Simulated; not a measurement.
Task: Ga in space group Cmcm (No. 63; Ga on 8g) is relaxed with plane-wave PAW r²SCAN. What lattice parameters of the conventional cell result?

Result: a = 7.623 Å, b = 4.616 Å, c = 4.557 Å.

Task: Give the free coordinates with the occupied sites.

Result: In one choice of origin and axes:

```csv
atom,site,symmetry,x,y,z
Ga,8g,..m,0.1629,0.1681,0.2500
```

The first step of the workflow began from a Materials Project structure, measured or hypothetical; the Crystallography Open Database files this formula in space group No. 63, but the cells were not matched. It is not the phase usual at ambient conditions (space group No. 64). Symmetry was held in the r²SCAN relaxation; of distortions, only those at the zone centre were tested. Axis ratios of metals converge slowly with the k-mesh, so a and c are less sure than the volume.

Potentials: the earlier of the program's two PAW sets.
